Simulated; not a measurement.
Li2O (anti-fluorite, space group No. 225) at seven volumes, the unnamed program at the PBE level (PAW), scaled uniformly. One row is withheld.

| V (Å³/atom) | P (GPa) | gap on the k-mesh (eV) |
|---|---|---|
| 7.506 | ? | ? |
| 7.753 | 5.56 | 5.10 |
| 8.001 | 2.58 | 5.04 |
| 8.248 | 0.02 | 4.98 |
| 8.496 | -2.20 | 4.93 |
| 8.743 | -4.12 | 4.82 |
| 8.991 | -5.78 | 4.63 |

Problem. Fit the shown pressures and predict the withheld one.

Solution. P = (3/2)B₀(x^(7/2) − x^(5/2))[1 + (3/4)(B′ − 4)(x − 1)] with x = (V₀/V)^(2/3). Least squares on the six rows gives V₀ = 8.250 Å³/atom, B₀ = 79.4 GPa, B′ = 3.86. At V = 7.506, x = 1.0650 and P = 9.01 GPa. The run itself gave 9.00 GPa.

Problem. Do the same for the gap.

Solution. A parabola in y = ln(V/V₀) gives E_g = 5.00 + (-2.5)y + (-18)y² eV; at y = -0.0945 that is 5.07 eV. The run gave 5.17 eV, so one smooth curve does not hold; the edges may move to other bands or points.

Space group Fm-3m (anti-fluorite). The cell was relaxed with PBE under the symmetry of its start. The volume moved by -18 % from the start of the relaxation. That start was a larger, rhombohedrally distorted cell with the same atoms, and it relaxed to the cubic structure.

Potentials: the later of the program's two PAW sets.
